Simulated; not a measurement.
MnSi:
```xyz
8
Lattice="4.4707 0.0000 0.0000 0.0000 4.4707 0.0000 0.0000 0.0000 4.4707" Properties=species:S:1:pos:R:3 pbc="T T T"
Mn     1.6228     0.6126     3.8581
Mn     0.6126     3.8581     1.6228
Mn     3.8581     1.6228     0.6126
Mn     2.8479     2.8479     2.8479
Si     2.9265     3.7795     0.6911
Si     3.7795     0.6911     2.9265
Si     0.6911     2.9265     3.7795
Si     1.5442     1.5442     1.5442
```
The run is spin-polarised; directions of the spins, atom by atom: ↑ ↑ ↑ ↑ 0 0 0 0.

Relaxed with PBEsol. Special points in fractions of this cell's reciprocal vectors: Γ (0.000, 0.000, 0.000); X (0.000, 0.500, 0.000); M (0.500, 0.500, 0.000); R (0.500, 0.500, 0.500); X1 (0.500, 0.000, 0.000).

List the band energies nearest the Fermi level at these points for PBEsol in a plane-wave PAW code.

In eV from the Fermi level; about four levels below and three above (degenerate sets whole), none deeper than 8.9 eV; points with the same levels are listed once.

```tsv
k	below	above
Γ ↑	-0.25 -0.25 -0.25 -0.16 -0.16	0.92 0.92 0.92
X ↑	-1.24 -1.24 -0.49 -0.49	0.01 0.01 0.39 0.39
M ↑	-0.99 -0.99 -0.46 -0.46	0.88 0.88 1.46 1.46
R ↑	-0.60 -0.60 -0.60 -0.60	0.71 0.71 0.71 0.71
Γ ↓	-1.99 -1.99 -1.99 -1.48 -1.48 -1.48	0.64 0.64 0.64
X ↓	-1.27 -1.27 -0.48 -0.48	0.56 0.56 0.91 0.91
M ↓	-0.57 -0.57 -0.30 -0.30	0.56 0.56 1.52 1.52
R ↓	-2.00 -2.00 -2.00 -2.00	0.02 0.02 0.02 0.02
```

Space group P2_13. The cell was relaxed with PBEsol under the symmetry of its start. The final state is ferromagnetic, chosen from 5 collinear starts compared on coarse meshes (ties went to the first, and starts can fall back to one state), not a proven ground state. Textbook magnetic order: helical.

Potentials: the earlier of the program's two PAW sets. The files were generated under PBE; for other functionals the program regenerates the frozen cores, and for LDA and PBEsol the local potential too.
